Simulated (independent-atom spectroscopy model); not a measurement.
Electron-excited X-ray lines of Sr₂Li₂Nb₃O₁₀

Material: Sr₂Li₂Nb₃O₁₀, density 4.808 g/cm³ (from a DFT-relaxed cell). Calculated thin-foil intensities (RBEB ionisation, xraylib yields and rates) for an ideal detector. Only a fixed set of main lines is modelled (Kα, Kβ; from Sc Lℓ, Lη, Lα, Lβ1-4,6,15, Lγ1-3; from Gd Mα and Mβ, which are rough), and Siegbahn partners within 80 eV are merged at their weighted mean. Lines under 0.5 % are left out.

Input settings:

```yaml
task: "edx"
elements: ["Sr", "Li", "Nb", "O"]
counts: [2, 2, 3, 10]
density: 4.808   # g/cm^3
beam_energy: 200.0   # keV
range_end: 20   # keV
```

Conditions: 200 keV beam, spectrum up to 20 keV.

```csv
energy (keV),assignment,relative intensity
0.525,"O Kα1,2",100.0
1.582,Sr Lℓ,1.6
1.649,Sr Lη,0.60
1.806,"Sr Lα1,2",40.8
1.872,Sr Lβ1,17.5
1.902,Nb Lℓ,2.4
1.943,"Sr Lβ3,4",2.4
1.996,Nb Lη,0.71
2.166,"Nb Lα1,2",63.6
2.257,Nb Lβ1,22.8
2.329,"Nb Lβ3,4",5.2
2.367,"Nb Lβ2,15",1.5
2.462,Nb Lγ1,0.56
2.664,"Nb Lγ2,3",0.78
14.142,"Sr Kα1,2",23.9
15.832,"Sr Kβ1,3",3.8
16.521,Nb Kα2,10.3
16.615,Nb Kα1,19.6
18.617,"Nb Kβ1,3",5.0
18.952,Nb Kβ2,0.73
```

Task: How do the shares of the listed intensity compare with the atomic fractions?

Result: Nb: 41.1 % of the intensity, 17.6 % of the atoms; O: 30.9 % of the intensity, 58.8 % of the atoms; Sr: 28.0 % of the intensity, 11.8 % of the atoms. Ionisation cross sections and fluorescence yields differ from line to line. No peak is listed for Li (not excited, outside the range or under the cut).
